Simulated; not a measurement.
Input file for the unnamed code:

Unnamed-code input:
```yaml
crystal:
  lattice:
    - [2.84257, 0.0, 0.0]
    - [0.0, 2.84257, 0.0]
    - [0.0, 0.0, 4.02]
  atoms:
    - { symbol: Ag, position: [0.0, 0.0, 0.0] }
    - { symbol: Pt, position: [0.5, 0.5, 0.5] }
kpoints:
  mp_grid: { grid: [12, 12, 8] }
basis: { xc_grid: 2 }
hamiltonian:
  xc: pbe
  pseudopotentials: { paw: { folder: ./paw }, kind: paw }
scf:
  occupations: { method: gaussian, width: 0.1 }
relax:
  f_tol: 0.02
  max_steps: 150
  cell: {}
output: { eigenvalues: true }
```

Output (shortened):

```
Relaxation: its limit of steps is 150 (relax.max_steps)
Pseudopotentials: kind: paw
Pseudopotential: Ag, paw, valence charge 19
Pseudopotential: Pt, paw, valence charge 18
Functional definition: PBE
Crystal: 2 atoms, lattice volume = 32.482 Å³
Basis set: ecut = 420 eV, 657 PW (Γ), exchange–correlation on 40×40×54 points (8 copies of the dense FFT grid, shifted against one another)
Bands: 23, of which v1, the nominal top of the filled ones, is band 19 counted from 1 (18 counted from 0)
Symmetry: 16 space group operations
Space group: P4/mmm (ITA 123), of the structure as read, at distance tolerance 3.2e-5 Å
k-points: 140 of 1152
Initial density: superposition of atomic densities (chi_scale 0.1, normalization cell, long waves kept (reshape's long-wave potential 0.00 eV rms))
Initial wavefunctions: pseudopotential atomic-orbital guess
Eigensolver: davidson
Functional: x = pbe(κ = 0.804, μ = 0.2195149727645171), c = pbe(β = 0.06672455060314922)
all-band conjugate gradients solve this SCF's bands
SCF 1 converged in 8 iterations: F = -20115.188755 eV  dr2 = 9.49e-8
relax step   1: F+E_penalty+E_count = -20115.18875454 eV  Δ(F+E_penalty+E_count) = +0.000e0 eV  max|allowed force component| = 0.0 eV/Å  Δτ_max = 0.0000 Å  P = +3.006 GPa  Ω = 32.482 Å³  (8 SCF iters, dr2 threshold 1.00e-7 eV, accepted)
density extrapolation: transplant  |δρ|_rms = 3.812e-2 e/Å³  SAD shift = 9.541e-2 e/Å³
Crystal: 2 atoms, lattice volume = 33.883 Å³
Basis set: ecut = 420 eV, 675 PW (Γ), exchange–correlation on 40×40×54 points (8 copies of the dense FFT grid, shifted against one another)
Initial density: handed on by an earlier stage of this run
Initial wavefunctions: those handed on with the density
SCF 2 converged in 6 iterations: F = -20115.205635 eV  dr2 = 7.78e-8
relax step   2: F+E_penalty+E_count = -20115.20563544 eV  Δ(F+E_penalty+E_count) = -1.688e-2 eV  max|allowed force component| = 0.0 eV/Å  Δτ_max = 0.0000 Å  P = -3.407 GPa  Ω = 33.883 Å³  energy of the carried Pulay correction = -7.103e-4 eV  (6 SCF iters, …
density extrapolation: transplant  |δρ|_rms = 3.675e-2 e/Å³  SAD shift = 5.328e-2 e/Å³
Crystal: 2 atoms, lattice volume = 33.254 Å³
Basis set: ecut = 420 eV, 667 PW (Γ), exchange–correlation on 40×40×54 points (8 copies of the dense FFT grid, shifted against one another)
SCF 3 converged in 6 iterations: F = -20115.219925 eV  dr2 = 6.41e-8
relax step   3: F+E_penalty+E_count = -20115.21992498 eV  Δ(F+E_penalty+E_count) = -1.429e-2 eV  max|allowed force component| = 0.0 eV/Å  Δτ_max = 0.0000 Å  P = -0.467 GPa  Ω = 33.254 Å³  energy of the carried Pulay correction = -3.770e-4 eV  (6 SCF iters, …
density extrapolation: transplant  |δρ|_rms = 3.762e-2 e/Å³  SAD shift = 1.154e-2 e/Å³
Crystal: 2 atoms, lattice volume = 33.153 Å³
Basis set: ecut = 420 eV, 651 PW (Γ), exchange–correlation on 40×40×54 points (8 copies of the dense FFT grid, shifted against one another)
SCF 4 converged in 5 iterations: F = -20115.220267 eV  dr2 = 7.51e-8
relax step   4: F+E_penalty+E_count = -20115.22026695 eV  Δ(F+E_penalty+E_count) = -3.420e-4 eV  max|allowed force component| = 0.0 eV/Å  Δτ_max = 0.0000 Å  P = +0.074 GPa  Ω = 33.153 Å³  energy of the carried Pulay correction = -3.219e-4 eV  (5 SCF iters, …
density extrapolation: transplant  |δρ|_rms = 3.775e-2 e/Å³  SAD shift = 2.281e-3 e/Å³
Crystal: 2 atoms, lattice volume = 33.166 Å³
SCF 5 converged in 4 iterations: F = -20115.220277 eV  dr2 = 2.94e-9
relax step   5: F+E_penalty+E_count = -20115.22027725 eV  Δ(F+E_penalty+E_count) = -1.030e-5 eV  max|allowed force component| = 0.0 eV/Å  Δτ_max = 0.0000 Å  P = +0.001 GPa  Ω = 33.166 Å³  energy of the carried Pulay correction = -3.289e-4 eV  (4 SCF iters, …
Crystal: 2 atoms, lattice volume = 33.166 Å³
Basis set: ecut = 420 eV, 651 PW (Γ), exchange–correlation on 40×40×60 points (8 copies of the dense FFT grid, shifted against one another)
Initial wavefunctions: pseudopotential atomic-orbital guess (no wavefunctions were taken with the density)
SCF 6 converged in 7 iterations: F = -20115.220483 eV  dr2 = 3.97e-12
relax step   6: F+E_penalty+E_count = -20115.22048308 eV  Δ(F+E_penalty+E_count) = -2.058e-4 eV  max|allowed force component| = 0.0 eV/Å  Δτ_max = 0.0000 Å  P = -0.001 GPa  Ω = 33.166 Å³  stress off target by 9.69e-3 GPa  SCF on the basis re-selected at this …
SCF converged after 7 iterations
Free energy (F): -20115.220483 eV
Harris-Foulkes:  -20115.220483 eV  (|F-HF|=3.64e-12)
Internal energy: -20115.212732 eV  (E = F + TS)
E sigma→0 (E₀):  -20115.216608 eV
Entropy (-TS):   -0.007751 eV (-3.875 meV/atom)
Fermi energy:    18.732742 eV
--- Per-component energies (eV) ---
  E_band       = -392.108266
  E_kinetic    = 1064.603097
  E_local      = -3602.122661  (includes V_loc(G=0)·N_el)
  E_nonlocal   = 235.866408
  E_hartree    = 1599.323903
  E_xc         = -391.022124
  E_vxc        = -472.190182  (∫ρ·V_xc dr)
  E_paw        = -13438.938020  (= ΣΔE_a)
  E_vpaw       = -816.914258  (= ΣTr[D̂ρ^β])
  E_aug_tail   = 0.001501  (compensation charges beyond the density's cutoff)
  E_ewald      = -5582.924837
  E_smearing   = -0.007751  (= −TS)
  E_closure    = 0.000000  (closes the sum)
  Σ components = -20115.220483   (vs F -20115.220483, Δ=0.00e0)
--- Forces (eV/Å), atoms counted from 1 ---
  atom   1  Ag     0.00000000     0.00000000     0.00000000
  atom   2  Pt     0.00000000     0.00000000     0.00000000
  max |Σ_I F_I| component: 0.0 eV/Å
--- Stress (GPa, compression-positive) ---
        0.003228       0.000000       0.000000
        0.000000       0.003228       0.000000
        0.000000       0.000000      -0.009686
  P = ⅓ Tr σ = -0.0011 GPa (-0.011 kbar)
  The stress holds the Pulay correction. Without it, at fixed plane waves, as pw.x and ABINIT print it: P = -0.0835 GPa
  The stress includes an estimate of the error left by incomplete SCF convergence (largest component  0.0000 GPa; it does not cover the PAW one-centre terms).
--- Band table (eV; the first three rows and the last of 140) ---
  k-point 0: bands = ["-78.7765", "-72.7237", "-36.1767", "-36.1417", "-36.1417", "-32.8795", "-32.8795", "-32.8377", "10.5897", "12.8467", "13.0194", "14.8723", "15.0791", "15.0791", "16.0031", "16.2877", "18.5617", "18.5617", "18.8840", "20.1495", …
  k-point 1: bands = ["-78.7765", "-72.7237", "-36.1763", "-36.1416", "-36.1416", "-32.8796", "-32.8796", "-32.8384", "10.7441", "12.8972", "13.0613", "14.8139", "15.1268", "15.1268", "16.0090", "16.1898", "18.4542", "18.4542", "18.8747", "19.3353", …
  k-point 2: bands = ["-78.7765", "-72.7237", "-36.1754", "-36.1415", "-36.1415", "-32.8797", "-32.8797", "-32.8402", "11.1858", "13.0164", "13.1753", "14.6606", "15.2533", "15.2533", "15.9082", "16.0232", "17.8846", "18.1890", "18.1890", "18.8523", …
  k-point 139: bands = ["-78.7559", "-72.7044", "-36.2588", "-36.2588", "-36.1505", "-33.0929", "-33.0929", "-32.7984", "13.3203", "14.1568", "14.1600", "14.1600", "15.4499", "15.4499", "15.5240", "16.7814", "17.6360", "20.0740", "25.7166", "25.7166", …
  band table: 23 of 23 bands, residual norms ≤ 1.0e-3 eV
--- Relaxed structure (5 steps of the walk, 5 accepted, 1 SCFs on fresh bases) ---
  F+E_penalty+E_count = -20115.22048308 eV   max|allowed force component| = 0.0 eV/Å   (the final SCF, on the basis selected at the relaxed cell)
to start a new deck from the relaxed geometry:
  cell:  # Å, volume = 33.1656 Å³
    - [2.7875423588621824, 0.0, 0.0]
    - [0.0, 2.7875423588621824, 0.0]
    - [0.0, 0.0, 4.2682035978592605]
  atoms:
    - { symbol: Ag, position: [0.0, 0.0, 0.0] }
    - { symbol: Pt, position: [0.5, 0.5, 0.5] }
```

Cost: around 30 core-seconds (rough) on shared cores.

The start of the workflow was typed in or built on a structure type; neither database checked (COD, Materials Project) lists it. Its standing as an ambient phase is unchecked. Symmetry was held in the PBE relaxation; whether a distortion lowers the energy is not shown. The run is not spin-polarised. Spin–orbit coupling is left out wherever it is not named.

Potentials: the earlier of the program's two PAW sets.

The unnamed code is a plane-wave DFT program.
